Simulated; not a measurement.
Relaxed-ion elastic tensor of SnGe in space group P-6m2 (No. 187; Sn on 1a, Ge on 1f) in GPa (Voigt order), the unnamed program at the PBEsol level (PAW); density 6.76 g/cm³, 23.51 Å³ per atom.

```
67.8  45.7  54.4   0.0   0.0   0.0
45.7  67.8  54.4   0.0   0.0   0.0
54.4  54.4   107   0.0   0.0   0.0
 0.0   0.0   0.0  32.3   0.0   0.0
 0.0   0.0   0.0   0.0  32.3   0.0
 0.0   0.0   0.0   0.0   0.0  11.1
```

Q: Is the crystal mechanically stable?

A: Yes: the smallest eigenvalue of C is 11.1 GPa.

Q: Work out the Voigt, Reuss and Hill averages.

A: K_V = 61.2, K_R = 56.6, K_H = 58.9; G_V = 21.0, G_R = 16.5, G_H = 18.8 GPa.

Q: Give Young's modulus, Poisson's ratio, Pugh's ratio and the universal anisotropy index.

A: E = 9KG/(3K + G) = 50.9 GPa; ν = 0.36; K/G = 3.14 (ductile by the Pugh limit of 1.75); A_U = 5G_V/G_R + K_V/K_R − 6 = 1.42.

Q: Estimate the sound speeds and the Debye temperature.

A: v_l = √((K + 4G/3)/ρ) = 3520 m/s, v_t = √(G/ρ) = 1670 m/s, mean 1870 m/s; Θ = (h/k)(3n/4πV)^(1/3) v_m = 195 K.

Q: Solve the Christoffel equation for the three sound speeds along x, y, z.

A: Eigenvalues of C_ijkl n_j n_l equal ρv². In km/s, slowest first: x 1.28, 2.19, 3.17; y 1.28, 2.19, 3.17; z 2.19, 2.19, 3.97.

Q: How much does each axis shrink under pressure?

A: Linear compressibilities β_i = Σ_j S_ij (j = 1 to 3): x 8.5, y 8.5, z 0.74 per TPa.

The cell is a constructed one: a structure type filled with these elements; neither database checked (COD, Materials Project) lists it. Its standing as an ambient phase is unchecked. Symmetry was held in the PBEsol relaxation; of distortions, only those at the zone centre were tested. As this level gives no gap, shear constants depend on the k-mesh and smearing (Fermi–Dirac, 0.1 eV here). On the denser mesh and wider smearing of the elastic run this cell carries a stress of 0.4 GPa. Spin–orbit coupling is left out wherever it is not named.

Potentials: the earlier of the program's two PAW sets. The files were generated under PBE; for other functionals the program regenerates the frozen cores, and for LDA and PBEsol the local potential too.
